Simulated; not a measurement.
Total density of states per atom from r²SCAN+D4 in a plane-wave PAW code, in 0.25 eV bins, energy from the Fermi level:

```csv
E (eV),states/eV/atom
-6.75,0.00
-6.50,0.12
-6.25,13.9
-6.00,0.45
-5.75,1.76
-5.50,1.21
-5.25,0.98
-5.00,1.46
-4.75,2.22
-4.50,1.44
-4.25,1.43
-4.00,0.94
-3.75,0.09
-3.50,0.00
-3.25,0.00
-3.00,0.00
-2.75,0.03
-2.50,0.18
-2.25,0.20
-2.00,0.18
-1.75,0.22
-1.50,0.36
-1.25,0.78
-1.00,0.86
-0.75,0.44
-0.50,0.50
-0.25,0.09
0.00,0.36
0.25,0.40
0.50,1.02
0.75,2.03
1.00,11.1
1.25,2.60
1.50,0.60
1.75,0.51
2.00,0.53
2.25,0.69
2.50,0.51
2.75,1.14
3.00,1.38
```

### Question
Which compound is it?
(A) GdBr, P-3m1 (Gd on 2d, Br on 2d)
(B) Cs, bcc (W type)
(C) PbIBr, Pnma (Pb on 4c, I on 4c, Br on 4c)
(D) Rb, bcc (W type)

### Answer
A, GdBr, P-3m1 (Gd on 2d, Br on 2d). Within 0.5 eV of the Fermi level: Gd 5d 82 %. Projections are on Löwdin-orthogonalised atomic valence shells; empty p or d shells of many metals are not among them.

The workflow started from a Materials Project entry (that database holds measured and hypothetical structures alike); the Crystallography Open Database copy checked does not list it. Whether it is the stable phase at ambient conditions was not checked. The cell was relaxed with r²SCAN+D4 under the symmetry of its start; whether a distortion lowers the energy is not shown. Magnetic state: ferromagnetic, chosen from 2 collinear starts compared on coarse meshes (ties went to the first, and starts can fall back to one state), not a proven ground state. The 4f shell is in the valence, and the state reached may lie above the lowest one. Other orbital occupations within this spin state were not tried. No Hubbard U is applied. The compound may be a true metal, but semilocal functionals without U, or a wrong spin order, can also close a gap. Scalar-relativistic: spin–orbit coupling is off unless named, which matters more the heavier the elements.

Potentials: the later of the program's two PAW sets.
